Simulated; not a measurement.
Question: ZnGeN2 in space group Pna2_1 (No. 33; Zn on 4a, Ge on 4a, N on 4a, N on 4a) is relaxed with plane-wave PAW r²SCAN. What lattice parameters of the conventional cell result?

Answer: a = 5.447 Å, b = 6.425 Å, c = 5.188 Å.

Question: Give the free coordinates with the occupied sites.

Answer: In one choice of origin and axes:

```json
[
 {"atom": "Zn", "site": "4a", "symmetry": "1", "x": "0.4163", "y": "0.1246", "z": "0.4994"},
 {"atom": "Ge", "site": "4a", "symmetry": "1", "x": "0.0767", "y": "0.1254", "z": "0.0003"},
 {"atom": "N", "site": "4a", "symmetry": "1", "x": "0.0979", "y": "0.6403", "z": "0.3924"},
 {"atom": "N", "site": "4a", "symmetry": "1", "x": "0.0661", "y": "0.1101", "z": "0.3590"}
]
```

Question: Is it a metal or does it have a gap at this level?

Answer: A gap of 2.30 eV, direct.

The cell was relaxed with r²SCAN under the symmetry of its start. Spin–orbit coupling is left out wherever it is not named.

Potentials: the later of the program's two PAW sets.
